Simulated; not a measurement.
A bilayer cut from bulk ZrSe2 (CdI2 type), in the bulk's stacking and in-plane cell, with 15 Å of vacuum. The upper layer (atoms 4 to 6) slides over the lower.

```
CELL_PARAMETERS angstrom
      3.73508     0.00000     0.00000
      1.86754     3.23468     0.00000
      0.00000     0.00000    24.22907
ATOMIC_POSITIONS crystal
  Se 0.66667 0.66667 0.30870
  Zr 0.00000 0.00000 0.37493
  Se 0.33333 0.33333 0.44096
  Se 0.66667 0.66667 0.55904
  Zr 0.00000 0.00000 0.62507
  Se 0.33333 0.33333 0.69130
```

In-plane vectors a = (3.735, 0.000) Å, b = (1.868, 3.235) Å, area 12.08 Å². The shift is s times the vector a (length 3.735 Å), so s = 1 restores the start. Atoms relax along the normal only. γ = [E(shift) − E(0)] / area.

Method: PBE-D3(BJ) (plane waves to 420 eV, PAW, scalar-relativistic). k mesh 14×14×1 (Γ-centred), Fermi-Dirac smearing 0.05 eV. E is the zero-smearing estimate. At this level the bands of ZrSe2 touch or barely overlap; measurements give the solid a gap. ZrSe2 is run without spin polarisation. ZrSe2 was relaxed with its symmetry unable to fall. γ is measured from zero shift.

The scan covers s from 0.000 to 0.917 in 12 points.

Question: Does γ have a local minimum between the ends of the line, and at which s?

Answer: No computed point is one.

Question: At which s is γ highest?

Answer: s = 0.500.

Question: By how much does the gap between the layers widen from the lowest to the highest stacking on this line?

Answer: 0.4 Å.

Question: What is the highest γ among twelve even steps of s?

Answer: 107 mJ/m².

Question: Which atoms are eclipsed at s = 0.500?

Answer: No atom directly above another.

(The slope of γ gives the shear force per area between the displaced halves; near zero shift its curvature is an elastic stiffness.)
